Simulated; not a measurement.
Here is the system:

CsAu:
```yaml
crystal:
  lattice:
    - [4.37322, 0.00000, 0.00000]
    - [0.00000, 4.37322, 0.00000]
    - [0.00000, 0.00000, 4.37322]
  atoms:
    - { symbol: Au, position: [0.00000, 0.00000, 0.00000] }
    - { symbol: Cs, position: [0.50000, 0.50000, 0.50000] }
```

This is the PBE-relaxed structure.

All from PBE (plane waves, PAW), unless another level is named. Predict the band gap.

1.08 eV (indirect).

And the electron effective mass?

0.15, 0.44, 0.44 mₑ (principal values).

Next, the weight of the valence-edge state by species (Voronoi cells)?

Au 94 %, Cs 6 %.

And the valence-band maximum?

at R.

Space group Pm-3m (CsCl type). The workflow started from an entry of the Crystallography Open Database (COD, 293 K). Whether it is the stable phase at ambient conditions was not checked. The PBE relaxation kept the symmetry of its start; its stability against distortions is not shown here. Spin–orbit coupling is left out wherever it is not named.

Potentials: the later of the program's two PAW sets.
